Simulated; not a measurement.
Property card for NiGe

NiGe:
```cif
data_GeNi
_chemical_formula_sum 'Ni1 Ge1'
_space_group_name_H-M_alt 'P 1'
_space_group_IT_number 1
_cell_length_a 2.93620
_cell_length_b 2.93620
_cell_length_c 2.93620
_cell_angle_alpha 90.000
_cell_angle_beta 90.000
_cell_angle_gamma 90.000
loop_
_space_group_symop_operation_xyz
  'x, y, z'
loop_
_atom_site_label
_atom_site_type_symbol
_atom_site_fract_x
_atom_site_fract_y
_atom_site_fract_z
_atom_site_occupancy
Ni1 Ni 0.00000 0.00000 0.00000 1
Ge1 Ge 0.50000 0.50000 0.50000 1
```

Space group Pm-3m (No. 221), CsCl type; conventional cell a = b = c = 2.936 Å, α = β = γ = 90.00°.

Method: r²SCAN in a plane-wave PAW code. The cell and atoms are relaxed at this level. Other levels are named where they apply.

### Cell and energy

| Quantity | Value |
|---|---|
| Volume per atom | 12.66 Å³ |
| Density | 8.61 g/cm³ |
| Formation energy from the elements (no fitted shifts) | 0.043 eV/atom |

### Electronic structure

| Property | Value |
|---|---|
| Electronic character | metallic (no gap) |
| Density of states at the Fermi level | 0.46 states/eV per atom (mean over ±0.08 eV) |
| Gap with spin–orbit coupling | none (metallic) |

### Magnetism

| Quantity | Value |
|---|---|
| Magnetic order | non-magnetic (starting moments vanished) |

### Mechanics

| Property | Value |
|---|---|
| Bulk modulus (Birch–Murnaghan fit) | 151 GPa |
| Pressure derivative B′ | 5.1 |
| Elastic constants (relaxed ions, GPa) | C11 = 172, C12 = 141, C44 = 9.1 |
| Mechanical stability | stable (all eigenvalues of C positive) |
| Hill bulk and shear moduli | 151 and 11.3 GPa |
| Young's modulus | 32.9 GPa |
| Poisson's ratio | 0.46 |
| Debye temperature from the elastic constants | 167 K |

### Charges

| Property | Result |
|---|---|
| Bader charges | Ni -0.06, Ge +0.06 e |

The cell is a constructed one: a structure type filled with these elements; neither database checked (COD, Materials Project) lists it. COD files the formula under space group No. 62, so this cell is another polymorph or a model. Its standing as an ambient phase is unchecked. The r²SCAN relaxation kept the symmetry of its start; its stability against distortions is not shown here. The workflow began spin-polarised and lost its moments. As this level gives no gap, shear constants depend on the k-mesh and smearing (Fermi–Dirac, 0.1 eV here). The references are the lowest solids computed at this level, not always the standard phases. Scalar-relativistic: spin–orbit coupling is off unless named, which matters more the heavier the elements.

Potentials: the earlier of the program's two PAW sets. The files were generated under PBE; for other functionals the program regenerates the frozen cores, and for LDA and PBEsol the local potential too.
